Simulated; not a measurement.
C:
```
C
1.0
    4.57043     1.25534     0.00000
   -4.57043     1.25534     0.00000
   -0.50117     0.00000     4.09792
C
8
Cartesian
 -0.58351   1.25534   0.49420
 -2.77410   1.25534   2.39842
 -2.42968   1.25534   3.85494
 -4.36604   1.25534   2.67796
  0.08234   1.25534   3.60372
  2.27293   1.25534   1.69950
  1.92851   1.25534   0.24298
  3.86487   1.25534   1.41996
```

Relaxed with PBEsol. Plane-wave PAW PBEsol gives a gap of 3.42 eV.

Problem. What gap does HSE06 give on the same cell (PAW)?

Solution. 4.70 eV, 1.28 eV more. The hybrid was solved on a coarser mesh and at special points; the gap given is the minimum over both.

```json
[
 {"k": "Γ", "v1 PBEsol": "0.00", "c1 PBEsol": "4.29", "v1 HSE06": "___", "c1 HSE06": "___"},
 {"k": "Y2", "v1 PBEsol": "-0.75", "c1 PBEsol": "4.45", "v1 HSE06": "___", "c1 HSE06": "___"},
 {"k": "A", "v1 PBEsol": "-1.78", "c1 PBEsol": "4.75", "v1 HSE06": "___", "c1 HSE06": "___"},
 {"k": "M2", "v1 PBEsol": "-1.33", "c1 PBEsol": "3.42", "v1 HSE06": "-1.44", "c1 HSE06": "4.70"},
 {"k": "V2", "v1 PBEsol": "-3.35", "c1 PBEsol": "4.74", "v1 HSE06": "-3.61", "c1 HSE06": "6.10"},
 {"k": "L2", "v1 PBEsol": "-2.69", "c1 PBEsol": "6.27", "v1 HSE06": "___", "c1 HSE06": "___"},
 {"k": "C", "v1 PBEsol": "-3.03", "c1 PBEsol": "4.64", "v1 HSE06": "-3.26", "c1 HSE06": "6.01"},
 {"k": "D", "v1 PBEsol": "-3.52", "c1 PBEsol": "6.15", "v1 HSE06": "-3.83", "c1 HSE06": "7.57"}
]
```

Problem. Top valence (v1) and lowest conduction level (c1) in eV from each method's valence maximum (which need not be a listed point): supply the withheld HSE06 values.

Solution. 
- A, v1 HSE06: -1.92
- A, c1 HSE06: 6.15
- Γ, v1 HSE06: 0.00
- Γ, c1 HSE06: 5.67
- Y2, v1 HSE06: -0.82
- Y2, c1 HSE06: 5.81
- L2, v1 HSE06: -2.88
- L2, c1 HSE06: 7.72

Cost on shared cores: the PBEsol run (SCF on a 11×11×7 mesh, then bands and DOS) about 70 core-seconds (a rough figure), the HSE06 run (SCF on 7×7×4, then a few points) roughly 3 core-minutes; the tasks are unlike.

Space group C2/m. The start of the workflow was typed in or built on a structure type; the Crystallography Open Database copy checked does not list it. It is not the phase usual at ambient conditions (space group No. 194, 227). Symmetry was held in the PBEsol relaxation; its stability against distortions is not shown here.

Potentials: the earlier of the program's two PAW sets. The files were generated under PBE; for other functionals the program regenerates the frozen cores, and for LDA and PBEsol the local potential too.
